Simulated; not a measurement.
A plane-wave DFT run (scalar-relativistic PAW potentials unless the input names others): input and command.

```yaml
crystal:
  lattice:
    - [0.0, 3.00740622, 3.00740622]
    - [3.00740622, 0.0, 3.00740622]
    - [3.00740622, 3.00740622, 0.0]
  atoms:
    - { symbol: Li, position: [0.2749384335, 0.2250615665, 0.2749384335] }
    - { symbol: Li, position: [0.75, 0.75, 0.75] }
    - { symbol: Li, position: [0.5, 0.5, 0.5] }
    - { symbol: Pt, position: [0.0, 0.0, 0.0] }
kpoints:
  mp_grid: { grid: [10, 10, 10] }
hamiltonian:
  xc: pbe
scf:
  occupations: { method: gaussian, width: 0.1 }
output:
  forces: true
  eigenvalues: true
  stress: true
accuracy: medium
```

```bash
dft run input.yaml --threads 1 --pin off --max-ram 1331MiB --backend cpu --events-out ev --progress --plain --runs-dir out
```

Abridged log:
```
Pseudopotentials: kind: paw
Pseudopotential: Li, paw, valence charge 3, recommended cutoff 420 eV (normal)
Pseudopotential: Pt, paw, valence charge 18, recommended cutoff 420 eV (normal)
Functional definition: PBE
Crystal: 4 atoms, lattice volume = 54.401 Å³
Basis set: ecut = 420 eV, 1067 PW (Γ), exchange–correlation on 60×60×60 points (8 copies of the dense FFT grid, shifted against one another)
Bands: 18, of which v1, the nominal top of the filled ones, is band 14 counted from 1 (13 counted from 0)
Symmetry: 4 space group operations
Space group: Imm2 (ITA 44), of the structure as read, at distance tolerance 3.8e-5 Å
k-points: 171 of 1000 (time reversal used)
Initial density: superposition of atomic densities (neutral atoms: chi_scale 0, normalization atom), corrected by the library's trained network
Initial wavefunctions: pseudopotential atomic-orbital guess
Functional: x = pbe(κ = 0.804, μ = 0.21951497), c = pbe(β = 0.06672455)
SCF iter   1: F=—  HF=-13138.706188 eV  |F-HF|=—  |Δ(HF+E_count)|=         —  Δρ=1.46e-3  dr2=1.23e-3  ethr=1.77e-3  ⟨swp⟩=3.8  Hψ=12438  notcnv=0
SCF iter   2: F=—  HF=-13138.706606 eV  |F-HF|=—  |Δ(HF+E_count)|=   4.18e-4  Δρ=5.69e-4  dr2=9.14e-5  ethr=4.55e-6  ⟨swp⟩=2.0  Hψ=5554  notcnv=0
SCF iter   3: F=—  HF=-13138.706621 eV  |F-HF|=—  |Δ(HF+E_count)|=   1.49e-5  Δρ=1.57e-4  dr2=7.14e-6  ethr=3.38e-7  ⟨swp⟩=2.5  Hψ=4406  notcnv=0
SCF iter   4: F=—  HF=-13138.706624 eV  |F-HF|=—  |Δ(HF+E_count)|=   3.03e-6  Δρ=4.10e-5  dr2=1.33e-6  ethr=2.65e-8  ⟨swp⟩=2.0  Hψ=4222  notcnv=0
SCF iter   5: F=-13138.706623 eV  HF=-13138.706623 eV  |F-HF|=1.77e-8  |Δ(HF+E_count)|=   1.90e-7  Δρ=7.37e-6  dr2=2.16e-8  ethr=4.92e-9  ⟨swp⟩=2.0  Hψ=4172  notcnv=0
SCF iter   6: F=-13138.706623 eV  HF=-13138.706623 eV  |F-HF|=2.44e-10  |Δ(HF+E_count)|=   2.12e-8  Δρ=9.32e-7  dr2=2.86e-10  ethr=8.01e-11  ⟨swp⟩=2.8  Hψ=9773  notcnv=0
SCF 1 converged in 6 iterations: F = -13138.706623 eV  dr2 = 2.86e-10
SCF converged after 6 iterations
Free energy (F): -13138.706623 eV
Harris-Foulkes:  -13138.706623 eV  (|F-HF|=2.44e-10)
Internal energy: -13138.701377 eV  (E = F + TS)
E sigma→0 (E₀):  -13138.704000 eV
Entropy (-TS):   -0.005246 eV (-1.312 meV/atom)
Fermi energy:    7.910772 eV
--- Forces (eV/Å), atoms counted from 1 ---
  atom   1  Li     0.00000000    -0.54356550     0.00000000
  atom   2  Li     0.00000000     0.11056315     0.00000000
  atom   3  Li     0.00000000     0.15383587     0.00000000
  atom   4  Pt     0.00000000     0.27918578     0.00000000
--- Stress (GPa, compression-positive) ---
        1.726874       0.000000       0.061643
        0.000000       1.546641       0.000000
        0.061643       0.000000       1.726874
  P = ⅓ Tr σ = 1.6668 GPa (16.668 kbar)
```

Apart from outputs and empty bands, the input differs from a reference run on usual settings in accuracy: not typed → "medium"; basis.ecutwfc: 420 → not typed. The reference, at the same geometry (not necessarily relaxed), gave pressure 1.67 GPa, largest force 0.544 eV/Å, no gap on the mesh. This run converged in 6 SCF iterations (reference: 6) with an energy at zero smearing within 0.01 meV/atom of the reference's, pressure 1.67 GPa, largest force 0.544 eV/Å, no gap on the mesh.

Of two timed runs behind this (inputs of 4 atoms), the shorter needed 5.6 s of wall time and the longer 7.4 s, on one thread (processor not recorded). For example: PBE single point, 7.4 s. The program was a development build.
